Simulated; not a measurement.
## MoPb, one cell by several methods

```
Mo Pb
1.0
     3.38451    0.00000    0.00000
     0.00000    3.38451    0.00000
     0.00000    0.00000    3.39230
Mo Pb
1 1
Direct
  0.00000 0.00000 0.00000
  0.50000 0.50000 0.50000
```

Atom numbers follow the list: Mo1, Pb2.

Whether it is a known phase or the ground state wasn't checked. 

Spin–orbit coupling is left out, though it moves levels of the heavy atoms by tenths of an eV or more.

All numbers are computed: DFT, r2SCAN, PAW with the program's default frozen-core files, scalar-relativistic; DFT, r2SCAN, all-electron PAW with datasets made for the crystal, scalar-relativistic; DFT, r2SCAN, all-electron LAPW, scalar-relativistic.

For PAW: a Γ-centred 11×11×8 k mesh, Fermi–Dirac smearing of 0.05 eV, cutoff 500 eV, no spin polarisation; the PAW files were made with PBE, and the program remakes their frozen cores for this functional. The crystal-made all-electron datasets (AE datasets) take a cutoff of 260 eV at this cell. LAPW targets a basis error of 1 meV/atom. The runs share mesh, smearing and spin set-up. Plane-wave (PAW) pressures include the program's estimate of the Pulay term.

Stress and pressure are positive in compression.

Spin–orbit coupling is left out, which moves gradients at and beside heavy atoms by some per cent and at worst by a factor of two.

In a metal, gradients converge slowly with the k mesh: the values move by tens of per cent from one mesh to another, at times in sign, so only the comparison on one mesh counts.

Levels count from the Fermi level.

```csv
quantity,PAW,AE datasets,LAPW
pressure (GPa),0.00,0.03,0.03
highest filled level at R (eV),-0.067,-0.067,-0.067
lowest empty level at R (eV),1.777,1.778,1.778
highest filled level at M (eV),-0.088,-0.088,-0.088
lowest empty level at M (eV),1.794,1.795,1.795
highest filled level at Z (eV),-1.557,-1.556,-1.556
lowest empty level at Z (eV),0.660,0.660,0.660
field gradient Vzz at Mo1 (10²¹ V/m²),0.52,0.52,–
field gradient Vzz at Pb2 (10²¹ V/m²),-0.78,-0.82,–
```

PAW's pressure differs from the LAPW value by -0.03 GPa. Datasets made for the crystal and LAPW share parts of one code, so their agreement isn't an independent check.

Cost: 3 timed runs behind this (inputs of 2 atoms) took 64 s to 2.5 min of wall time each, on one thread of Intel Xeon at 2.5 GHz (Skylake/Cascade Lake). Launch command: `dft run input.yaml --threads 1 --pin off --max-ram 2048MiB --backend cpu --events-out ev --progress --plain --runs-dir out`. The hosts were shared with other jobs. The program was a development build.
